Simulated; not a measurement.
Here is the system:

Generalised stacking fault of hypothetical YSi (rock salt) on the {100} plane. The cell below holds the perfect crystal with the plane normal along z; tilting its third vector by the shift puts one fault into each cell, between planes 2.91 Å apart, at fixed cell height.

```xyz
6
Lattice="4.1119 0.0000 0.0000 0.0000 4.1119 0.0000 2.0559 2.0559 8.7226" Properties=species:S:1:pos:R:3 pbc="T T T"
Si     1.7133     1.7133     7.2688
Si     1.7133     1.7133     1.4538
Si     3.7692     3.7692     4.3613
Y      3.7692     3.7692     1.4538
Y      1.7133     1.7133     4.3613
Y      3.7692     3.7692     7.2688
```

In-plane vectors a = (4.112, 0.000) Å, b = (0.000, 4.112) Å, area 16.91 Å². The shift is s times the vector a (length 4.112 Å), so s = 1 restores the start. Atoms relax along the normal only. γ = [E(shift) − E(0)] / area.

The numbers are results of PBE (plane waves to 420 eV, PAW, scalar-relativistic), not measurements. k mesh 10×10×10 (Γ-centred), Fermi-Dirac smearing 0.05 eV. Energies are extrapolated to zero smearing. With partly filled bands, the k mesh leaves noise in γ, roughly 0.02 J/m² as judged from a few cases. Faults lie only 8.7 Å apart, and holding the cell height raises γ above its relaxed value. YSi is run without spin polarisation. YSi was placed on the rocksalt prototype; in this space group it isn't among the measured cells at hand, so it is a hypothetical phase, unless it forms under other conditions. YSi was relaxed with its symmetry unable to fall. The zero of γ is zero shift.

The scan covers s from 0.000 to 0.917 in 12 points.

Q: Does γ have a local minimum between the ends of the line, and at which s?

A: s = 0.500.

Q: What is γ at the local minimum s = 0.500?

A: -1.34 J/m².

(The slope of γ gives the shear force per area between the displaced halves; near zero shift its curvature is an elastic stiffness.)
